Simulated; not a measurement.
Values for one crystal, relaxed and computed with an electronic-structure code at the PBEsol level (PAW); other levels are named.

| Item | Result |
|---|---|
| Volume per atom | 19.92 Å³ |
| Electronic character | metallic (no gap) |
| Bulk modulus (Birch–Murnaghan fit) | 126 GPa |
| Gap with spin–orbit coupling | none (metallic) |
| Pressure derivative B′ | 3.8 |
| Highest zone-centre frequency | 236 cm⁻¹ |
| Formation energy from the elements (no fitted shifts) | 1.01 eV/atom |

**Question.** Pick the material that matches.
(A) TaAl, L1₀ or tetragonal B2
(B) ZrMo, rock salt
(C) BeAg, CsCl type
(D) AlPt, rock salt

**Answer.** B, ZrMo, rock salt

Space group Fm-3m (rock salt). The start of the workflow was typed in or built on a structure type; neither database checked (COD, Materials Project) lists it. Whether it is the stable phase at ambient conditions was not checked. The cell was relaxed with PBEsol under the symmetry of its start. At this level the phase is mechanically unstable. The run is not spin-polarised. Its formation energy is positive at this level, so the cell may be metastable or incomplete. As this level gives no gap, phonon frequencies hold no LO–TO term and depend on the k-mesh and smearing (Fermi–Dirac, 0.1 eV here). The references are the lowest solids computed at this level, not always the standard phases. Scalar-relativistic: spin–orbit coupling is off unless named, which matters more the heavier the elements.

Potentials: the earlier of the program's two PAW sets. The files were generated under PBE; for other functionals the program regenerates the frozen cores, and for LDA and PBEsol the local potential too.
